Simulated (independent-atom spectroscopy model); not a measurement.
Calculated for a thin film: kinematic factor at the mean atomic weight, Rutherford cross section in the laboratory frame with L'Ecuyer screening, area = atoms × cross section. Energy loss, isotope splitting and nuclear resonances are left out, resolution is ideal, and atoms about as light as the ion give no peak. Conditions: 2 MeV ⁴He ions, scattering angle 120°.

Q: Which composition gives this spectrum?

```
energy (keV)  relative intensity
         927                18.6
        1179                 6.1
        1481                61.7
        1776               100.0
```

In this model the signal per atom, relative to the largest, is 0.0310 for the peak at 927, 0.0609 for the peak at 1179, 0.206 for the peak at 1481, 1.00 for the peak at 1776.

A. NaCa₃RuO₆
B. Na₂Ca₃RuO₄
C. Na₂Ca₃Ru₂O₇
D. Na₂Ca₃RuO₆

A: A. Assignments: 927 O, 1179 Na, 1481 Ca, 1776 Ru. Intensity over signal per atom gives O 18.6/0.0310 ≈ 600, Na 6.1/0.0609 ≈ 100, Ca 61.7/0.206 ≈ 300, Ru 100.0/1.00 ≈ 100, in the ratio 6 : 1 : 3 : 1.
